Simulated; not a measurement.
PtS:
```xyz
4
Lattice="3.5318 0.0000 0.0000 0.0000 3.5318 0.0000 0.0000 0.0000 6.1115" Properties=species:S:1:pos:R:3 pbc="T T T"
Pt     1.7659     0.0000     3.0557
Pt     0.0000     1.7659     0.0000
S      0.0000     0.0000     4.5836
S      0.0000     0.0000     1.5279
```

Relaxed with PBE.

### Question
Which orbitals make up the states near the band edges at the PBE level (PAW)?

### Answer
Top 1 eV of the valence band: Pt 5d 64 %, S 3p 26 %, Pt 6s 8 %. Bottom 1 eV of the conduction band: Pt 5d 50 %, S 3p 28 %, S 3s 14 %, outside the projected shells 5 %. Projections are on Löwdin-orthogonalised atomic valence shells; empty p or d shells of many metals are not among them.

### Question
Tabulate the density of states.

### Answer
States/eV per cell of 4 atoms, in 0.25 eV bins, energy from the valence-band maximum.

| E (eV) | total | Pt 5d | S 3p | Pt 6s |
|---|---|---|---|---|
| -7.85 | 0.46 | 0.12 | 0.27 | 0.06 |
| -7.60 | 0.71 | 0.19 | 0.41 | 0.08 |
| -7.35 | 1.23 | 0.37 | 0.71 | 0.12 |
| -7.10 | 2.10 | 0.74 | 1.14 | 0.17 |
| -6.85 | 2.53 | 0.70 | 1.45 | 0.33 |
| -6.60 | 2.78 | 0.76 | 1.60 | 0.36 |
| -6.35 | 3.10 | 1.13 | 1.63 | 0.27 |
| -6.10 | 5.78 | 3.03 | 2.59 | 0.09 |
| -5.85 | 3.51 | 1.65 | 1.72 | 0.05 |
| -5.60 | 2.18 | 0.78 | 1.25 | 0.05 |
| -5.35 | 2.60 | 0.89 | 1.52 | 0.09 |
| -5.10 | 3.77 | 1.18 | 2.42 | 0.05 |
| -4.85 | 2.50 | 0.88 | 1.50 | 0.05 |
| -4.60 | 2.47 | 0.99 | 1.35 | 0.06 |
| -4.35 | 2.06 | 0.87 | 1.08 | 0.05 |
| -4.10 | 2.34 | 0.98 | 1.23 | 0.04 |
| -3.85 | 2.73 | 1.11 | 1.45 | 0.03 |
| -3.60 | 2.28 | 0.99 | 1.17 | 0.02 |
| -3.35 | 1.77 | 0.90 | 0.81 | 0.01 |
| -3.10 | 1.17 | 0.85 | 0.28 | 0.01 |
| -2.85 | 4.13 | 3.59 | 0.35 | 0.11 |
| -2.60 | 8.36 | 7.59 | 0.34 | 0.29 |
| -2.35 | 8.59 | 7.98 | 0.25 | 0.21 |
| -2.10 | 9.90 | 8.93 | 0.52 | 0.20 |
| -1.85 | 5.92 | 4.77 | 0.67 | 0.33 |
| -1.60 | 5.16 | 3.68 | 0.93 | 0.41 |
| -1.35 | 5.67 | 3.78 | 1.30 | 0.44 |
| -1.10 | 5.13 | 3.07 | 1.67 | 0.25 |
| -0.85 | 4.38 | 2.63 | 1.38 | 0.26 |
| -0.60 | 3.26 | 2.09 | 0.85 | 0.24 |
| -0.35 | 2.31 | 1.66 | 0.35 | 0.26 |
| -0.10 | 0.64 | 0.47 | 0.07 | 0.09 |
| 0.15 | 0.00 | 0.00 | 0.00 | 0.00 |
| 0.40 | 0.02 | 0.02 | 0.00 | 0.00 |
| 0.65 | 0.21 | 0.13 | 0.02 | 0.00 |
| 0.90 | 0.56 | 0.30 | 0.13 | 0.01 |
| 1.15 | 1.02 | 0.49 | 0.31 | 0.02 |
| 1.40 | 1.84 | 0.85 | 0.63 | 0.03 |
| 1.65 | 1.83 | 0.76 | 0.69 | 0.05 |
| 1.90 | 2.41 | 0.87 | 0.93 | 0.11 |
| 2.15 | 1.90 | 0.69 | 0.82 | 0.04 |
| 2.40 | 2.28 | 0.72 | 1.03 | 0.06 |
| 2.65 | 2.48 | 0.74 | 1.17 | 0.06 |
| 2.90 | 1.81 | 0.53 | 0.88 | 0.05 |
| 3.15 | 1.05 | 0.25 | 0.43 | 0.06 |
| 3.40 | 0.94 | 0.15 | 0.29 | 0.08 |
| 3.65 | 0.87 | 0.11 | 0.22 | 0.10 |
| 3.90 | 0.96 | 0.08 | 0.16 | 0.16 |
| 4.15 | 1.13 | 0.08 | 0.18 | 0.27 |
| 4.40 | 1.41 | 0.10 | 0.25 | 0.37 |
| 4.65 | 1.13 | 0.08 | 0.21 | 0.31 |
| 4.90 | 1.08 | 0.08 | 0.21 | 0.33 |
| 5.15 | 1.43 | 0.10 | 0.28 | 0.49 |

Space group P4_2/mmc. The workflow started from a Materials Project entry (that database holds measured and hypothetical structures alike); the Crystallography Open Database files this formula in space group No. 131, but the cells were not matched. Its standing as an ambient phase is unchecked. The cell was relaxed with PBE under the symmetry of its start; its stability against distortions is not shown here. No spin polarisation was allowed. Scalar-relativistic: spin–orbit coupling is off unless named, which matters more the heavier the elements.

Potentials: the earlier of the program's two PAW sets.
